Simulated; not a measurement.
**Property card for AsRu**

AsRu:
```cif
data_AsRu
_chemical_formula_sum 'Ru1 As1'
_space_group_name_H-M_alt 'P 1'
_space_group_IT_number 1
_cell_length_a 3.03990
_cell_length_b 3.03990
_cell_length_c 3.03990
_cell_angle_alpha 90.000
_cell_angle_beta 90.000
_cell_angle_gamma 90.000
loop_
_space_group_symop_operation_xyz
  'x, y, z'
loop_
_atom_site_label
_atom_site_type_symbol
_atom_site_fract_x
_atom_site_fract_y
_atom_site_fract_z
_atom_site_occupancy
Ru1 Ru 0.00000 0.00000 0.00000 1
As1 As 0.50000 0.50000 0.50000 1
```

Space group Pm-3m (No. 221), CsCl type; conventional cell a = 3.040 Å, b = 3.040 Å, c = 3.040 Å, α = 90.00°, β = 90.00°, γ = 90.00°.

Method: PBEsol in a plane-wave PAW code. Geometry: relaxed at this level of theory. Other levels are named where they apply.

Cell and energy:

* **Volume per atom**: 14.05 Å³
* **Density**: 10.40 g/cm³
* **Formation energy from the elements (no fitted shifts)**: -0.026 eV/atom

Electronic structure:

* **Electronic character**: metallic (no gap)
* **Density of states at the Fermi level**: 1.2 states/eV per atom (mean over ±0.08 eV)
* **Gap with spin–orbit coupling**: none (metallic)

Mechanics:

- Bulk modulus (Birch–Murnaghan fit) = 2200 kbar
- Pressure derivative B′ = 4.9
- Elastic constants (relaxed ions, GPa) = C11 = 300, C12 = 180, C44 = 102
- Mechanical stability = stable (all eigenvalues of C positive)
- Hill bulk and shear moduli = 220 and 82.4 GPa
- Young's modulus = 220 GPa
- Poisson's ratio = 0.33
- Debye temperature from the elastic constants = 390 K

Phonons:

* **Highest zone-centre frequency**: 4.27 THz
* **Zone-centre stability**: no imaginary mode at Γ

A made-up cell: these elements were put on the sites of a structure type; neither database checked (COD, Materials Project) lists it. Its standing as an ambient phase is unchecked. The PBEsol relaxation kept the symmetry of its start. No spin polarisation was allowed. As this level gives no gap, shear constants depend on the k-mesh and smearing (Fermi–Dirac, 0.1 eV here). As this level gives no gap, phonon frequencies hold no LO–TO term and depend on the k-mesh and smearing (Fermi–Dirac, 0.1 eV here). The references are the lowest solids computed at this level, not always the standard phases. Spin–orbit coupling is left out wherever it is not named.

Potentials: the earlier of the program's two PAW sets. The files were generated under PBE; for other functionals the program regenerates the frozen cores, and for LDA and PBEsol the local potential too.
